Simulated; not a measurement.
**FrLaS2 (space group R-3m, from a cell of CsLaS2): what the numbers say**

Computed with an electronic-structure code (plane waves, PAW, 600 eV cutoff): PBEsol, scalar-relativistic, no spin polarisation, Γ-centred 6×6×6 mesh, 0.05 eV Gaussian smearing; PAW files: the program's generated set soft_2.

The start was a prototype's sites filled with these elements, not a measured cell.

The relaxed structure (symmetry read at 0.01 Å). Symmetry: R-3m, No. 166, trigonal system. The conventional cell has a = 4.296 Å, b = 4.296 Å, c = 24.233 Å, α = 90.00°, β = 90.00°, γ = 120.00°. Fr (site symmetry -3m) has 6 S at 3.56 Å as nearest neighbours. La (site symmetry -3m) has 6 S at 2.89 Å as nearest neighbours. S (site symmetry 3m) has 3 La at 2.89 Å as nearest neighbours. (Shells end 15 % past the nearest neighbour.)

Results at this level of theory:

* Volume: 32.27 Å³/atom
* Band gap: 2.33 eV
* Smallest direct gap: 2.42 eV
* f electrons (orthogonalised atomic orbitals): La 0.26
* Formation energy from the elements (0 K, uncorrected): -1.87 eV/atom

Question: Should it be a metal or an insulator?

Answer: Formal charges Fr⁺, La³⁺, S²⁻ balance and leave closed shells on every ion, so a band insulator is expected, and the gap is 2.33 eV.

Question: What kind of gap is it?

Answer: It is indirect: 2.33 eV, against 2.42 eV for the smallest direct gap. Within 0.6 eV of the edges the projected states are 87 % S 3p at the top of the valence band and 71 % La 5d at the bottom of the conduction band. Crossing the gap moves an electron from the anion's filled p shell to the metal's empty orbitals, as in polar semiconductors.

Shannon's ionic radii give a check on the bond lengths: Fr⁺ with 6 neighbours 1.80 Å + S²⁻ 1.84 Å = 3.64 Å against a computed mean of 3.56 Å; La³⁺ with 6 neighbours 1.03 Å + S²⁻ 1.84 Å = 2.87 Å against a computed mean of 2.89 Å. Sums and bonds agree within 3 %, so ion sizes set the bond lengths.

Kohn–Sham gaps of semilocal functionals lie under measured ones, often by a third or more. Spin–orbit coupling, which matters for such heavy elements, is left out.

The PBEsol single point behind this (4 atoms in its input) needed 27 s of wall time on 4 threads (processor not recorded). The program was a development build.
